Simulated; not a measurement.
Data:

ZnS:
```cif
data_S2Zn2
_chemical_formula_sum 'Zn2 S2'
_space_group_name_H-M_alt 'P63/mmc'
_space_group_IT_number 194
_space_group_name_Hall '-P 6c 2c'
_cell_length_a 3.56502
_cell_length_b 3.56502
_cell_length_c 5.81645
_cell_angle_alpha 90.000
_cell_angle_beta 90.000
_cell_angle_gamma 120.000
loop_
_atom_site_label
_atom_site_type_symbol
_atom_site_symmetry_multiplicity
_atom_site_Wyckoff_symbol
_atom_site_fract_x
_atom_site_fract_y
_atom_site_fract_z
_atom_site_occupancy
Zn1 Zn 2 a 0.00000 0.00000 0.00000 1
S1 S 2 c 0.33333 0.66667 0.25000 1
```

This is the PBEsol-relaxed structure.

### Question
All from the unnamed program at the PBEsol level (PAW), unless another level is named. Predict the static dielectric constant ε0 (ions relaxed, cell fixed).

### Answer
36.9 (xx = yy), 139 (zz).

### Question
And the electronic dielectric constant ε∞ (DFPT)?

### Answer
10.6 (xx = yy), 11.6 (zz).

Space group P6_3/mmc (NiAs type). The start of the workflow was typed in or built on a structure type; neither database checked (COD, Materials Project) lists it. It is not the phase usual at ambient conditions (space group No. 186, 216). The PBEsol relaxation kept the symmetry of its start; phonons on a q-mesh show weakly imaginary modes.

Potentials: the later of the program's two PAW sets.
